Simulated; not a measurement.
Consider the following.

LiGaO2:
```
CELL_PARAMETERS angstrom
      1.45381     0.83936     4.80246
     -1.45381     0.83936     4.80246
      0.00000    -1.67872     4.80246
ATOMIC_POSITIONS crystal
  Ga 0.00000 0.00000 0.00000
  Li 0.50000 0.50000 0.50000
  O  0.25851 0.25851 0.25851
  O  0.74149 0.74149 0.74149
```

This is the r²SCAN-relaxed structure.

Problem. All from r²SCAN in a plane-wave PAW code, unless another level is named. Predict the hole effective mass.

Solution. 0.71, 2.6, 7.3 mₑ (principal values).

Problem. Predict the band gap.

Solution. 4.88 eV (indirect).

Problem. Predict the electron effective mass.

Solution. 0.37, 0.37, 0.56 mₑ (principal values).

Problem. And the weight of the valence-edge state by species (Voronoi cells)?

Solution. O 93 %, Ga 5 %, Li 3 %.

Space group R-3m. The cell is a constructed one: a structure type filled with these elements; the Crystallography Open Database copy checked does not list it. COD files the formula under space group No. 33, so this cell is another polymorph or a model. Whether it is the stable phase at ambient conditions was not checked. The cell was relaxed with r²SCAN under the symmetry of its start; its stability against distortions is not shown here. Scalar-relativistic: spin–orbit coupling is off unless named, which matters more the heavier the elements.

Potentials: the later of the program's two PAW sets.
